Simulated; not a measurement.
**Structures of CdHOF: which is lowest?**

Plane-wave DFT with scalar-relativistic PAW potentials, cutoff 420 eV, Γ-centred meshes chosen by cell and gap, Gaussian smearing with energies taken to zero width. Every cell was relaxed (cell and atoms) in a run of its own, within the symmetry of its start. Functional: PBE.

Relaxed structures (starts from databases or built by putting these elements on another compound's sites):
A. P4/nmm, 8 atoms in the computed cell, a = 4.760 Å, c = 4.398 Å; sites (symmetry × multiplicity) Cd -4m2 × 2, H 4mm × 2, O 4mm × 2, F -4m2 × 2; start: built
B. P3m1, 4 atoms in the computed cell, a = 3.612 Å, c = 5.386 Å; sites (symmetry × multiplicity) Cd 3m. × 1, H 3m. × 1, O 3m. × 1, F 3m. × 1; start: built

Task: Rank them by energy. Could pressure change the order?

Result:
```tsv
structure	group	E − E(lowest) (meV/atom)	V (Å³/atom)	gap on mesh (eV)
A	P4/nmm	0.0	12.46	1.74
B	P3m1	331	15.21	0.56
```

A is lowest, 331 meV/atom under B. The lowest is also the densest of these, so pressure wouldn't bring one of the others in at first order. Other structures may lie lower than all of these, and vibrations aren't counted.

Of two timed runs behind this (PBE cell relaxation; inputs of 4 to 8 atoms), the shorter took 25 s of wall time and the longer 2.2 min, on one thread of Intel Xeon Platinum 8488C (Sapphire Rapids). The hosts were shared, and the program was a development build.
